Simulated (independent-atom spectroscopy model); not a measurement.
Calculated for a thin film: kinematic factor at the mean atomic weight, Rutherford cross section in the laboratory frame with L'Ecuyer screening, area = atoms × cross section. Energy loss, isotope splitting and nuclear resonances are left out, resolution is ideal, and atoms about as light as the ion give no peak. Conditions: 1.5 MeV ⁴He ions, scattering angle 160°.

Problem. Which composition gives this spectrum?

| energy (keV) | relative intensity |
| --- | --- |
| 840 | 19.5 |
| 1174 | 100.0 |
| 1359 | 80.8 |

In this model the signal per atom, relative to the largest, is 0.0402 for the peak at 840, 0.206 for the peak at 1174, 1.00 for the peak at 1359.

A. GdAlCu
B. GdAlCu₄
C. GdAl₃Cu
D. GdAl₆Cu₆

Solution. D. Assignments: 840 Al, 1174 Cu, 1359 Gd. Intensity over signal per atom gives Al 19.5/0.0402 ≈ 480, Cu 100.0/0.206 ≈ 480, Gd 80.8/1.00 ≈ 81, in the ratio 6 : 6 : 1.
